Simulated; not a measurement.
LaOF:
Space group P4/nmm, origin choice 1 (No. 129); a = 4.0949 Å, b = 4.0949 Å, c = 5.8633 Å, α = 90.00°, β = 90.00°, γ = 90.00°

```csv
atom,site,symmetry,x,y,z
La,2c,4mm,0.0000,0.5000,0.2858
O,2b,-4m2,0.5000,0.5000,0.5000
F,2a,-4m2,0.0000,0.0000,0.0000
```

Relaxed at zero pressure with PBE in a plane-wave PAW code.

**Question.** The volume is lowered by 3 % and shape and atoms relax at that volume. What pressure results, and how do the axes share the change?

**Answer.** 3.4 GPa; a -1.0 %, b -1.0 %, c -1.1 %; the energy rises by 5 meV/atom.

**Question.** The gap sampled on the k-mesh is 4.60 eV before. And after?

**Answer.** 4.65 eV.

**Question.** Give the new structure.

**Answer.** 
Space group P4/nmm, origin choice 1 (No. 129); a = b = 4.0555 Å, c = 5.7982 Å, α = β = γ = 90.00°

```tsv
atom	site	symmetry	x	y	z
La	2c	4mm	0.0000	0.5000	0.2840
O	2b	-4m2	0.5000	0.5000	0.5000
F	2a	-4m2	0.0000	0.0000	0.0000
```

The phase is kept; no other phase was compared at this pressure.

The workflow started from a Materials Project entry (that database holds measured and hypothetical structures alike); the Crystallography Open Database copy checked does not list it. COD files the formula under space group No. 166, so this cell is another polymorph or a model. Its standing as an ambient phase is unchecked. Symmetry was held in the PBE relaxation; whether a distortion lowers the energy is not shown. Scalar-relativistic: spin–orbit coupling is off unless named, which matters more the heavier the elements.

Potentials: the later of the program's two PAW sets.
